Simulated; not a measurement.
Problem. K₂PtCl₄ in space group P4/mmm (No. 123; K on 2e, Pt on 1a, Cl on 4j) is relaxed with r²SCAN in a plane-wave PAW code. What lattice parameters of the conventional cell result?

Solution. a = 7.033 Å, c = 4.128 Å.

Problem. Give the free coordinates with the occupied sites.

Solution. In one choice of origin and axes:

```json
[
 {"atom": "K", "site": "2e", "symmetry": "mmm.", "x": "0.0000", "y": "0.5000", "z": "0.5000"},
 {"atom": "Pt", "site": "1a", "symmetry": "4/mmm", "x": "0.0000", "y": "0.0000", "z": "0.0000"},
 {"atom": "Cl", "site": "4j", "symmetry": "m.2m", "x": "0.2328", "y": "0.2328", "z": "0.0000"}
]
```

Problem. Is it a metal or does it have a gap at this level?

Solution. A gap of 2.17 eV.

The workflow started from a Materials Project entry (that database holds measured and hypothetical structures alike); the Crystallography Open Database files this formula in space group No. 123, but the cells were not matched. Its standing as an ambient phase is unchecked. Symmetry was held in the r²SCAN relaxation; its stability against distortions is not shown here. No spin polarisation was allowed. Spin–orbit coupling is left out wherever it is not named.

Potentials: the later of the program's two PAW sets.
